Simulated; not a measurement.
How far is this In2As from the hull?

The calculation used DFT PBE, scalar-relativistic, plane waves, PAW. Settings: cutoff 420 eV, Γ-centred meshes spaced at most about 0.3 Å⁻¹, and about 0.25 Å⁻¹ or finer for metals (2π included), Gaussian smearing. No spin polarisation.

The zero of energy is the elements' standard structures at the same level; no fitted shifts are applied.

These are static total energies at zero pressure. The reference form of As is held partly by dispersion forces, which this level lacks.

The competitors are the elements and 2 reference phases of this chemical system (from databases or known types: In3As, InAs), relaxed at the same level; other known phases may be missing.

The candidate was reached from: a relaxed cell, shaken at random and relaxed again.

```xyz
6
Lattice="5.2151 0.0000 0.0000 -2.6076 4.5164 0.0000 0.0000 0.0000 6.6257" Properties=species:S:1:pos:R:3 pbc="T T T"
In    2.6076    1.5055    3.3129
In    2.6076    1.5055    0.0000
In    0.0000    3.0110    4.9176
In    0.0000    3.0110    1.7081
As    0.0000    0.0000    5.3777
As    0.0000    0.0000    1.2481
```

The lowest competing mixture at this composition:

```
phase      space group   source  share of atoms  ΔE_f (eV/atom)
   In                -  element          0.3333         -0.0017
 InAs  F-43m (No. 216)      COD          0.6667          -0.244
```

The lowest database cell of In (-0.0017) lies slightly below the reference, hence the non-zero entry.

**Question.** What are the hull's energy here, the candidate's formation energy and its margin?

**Answer.** The hull lies at -0.163 eV/atom, the weighted sum of the last column. The candidate has 0.044 eV/atom, which is 0.21 eV/atom above it. The candidate matches no cell in the subsets of the Crystallography Open Database and the Materials Project at hand. A phase this far over the hull is unlikely to be made. It holds As–As pairs (shortest 2.50 Å).
